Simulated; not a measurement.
Input:

AlPd₃N:
Space group Pm-3m (No. 221); a = 4.0768 Å, b = 4.0768 Å, c = 4.0768 Å, α = 90.00°, β = 90.00°, γ = 90.00°

```
atom  site  symmetry       x       y       z
----  ----  --------  ------  ------  ------
Al      1a      m-3m  0.0000  0.0000  0.0000
Pd      3c    4/mm.m  0.0000  0.5000  0.5000
N       1b      m-3m  0.5000  0.5000  0.5000
```

This is the PBEsol-relaxed structure.

Question: All from DFT-PBEsol with PAW potentials, unless another level is named. Estimate the electronic character.

Answer: metallic (no gap).

Question: And the formation energy from the elements (no fitted shifts)?

Answer: -0.038 eV/atom.

Question: Next, the density of states at the Fermi level?

Answer: 0.26 states/eV per atom (mean over ±0.08 eV).

Question: Give the gap with spin–orbit coupling.

Answer: none (metallic).

The start of the workflow was typed in or built on a structure type; neither database checked (COD, Materials Project) lists it. Its standing as an ambient phase is unchecked. Symmetry was held in the PBEsol relaxation. At this level the phase is dynamically unstable (imaginary phonons). No spin polarisation was allowed. The references are the lowest solids computed at this level, not always the standard phases (solids in place of the gases). Scalar-relativistic: spin–orbit coupling is off unless named, which matters more the heavier the elements.

Potentials: the earlier of the program's two PAW sets. The files were generated under PBE; for other functionals the program regenerates the frozen cores, and for LDA and PBEsol the local potential too.
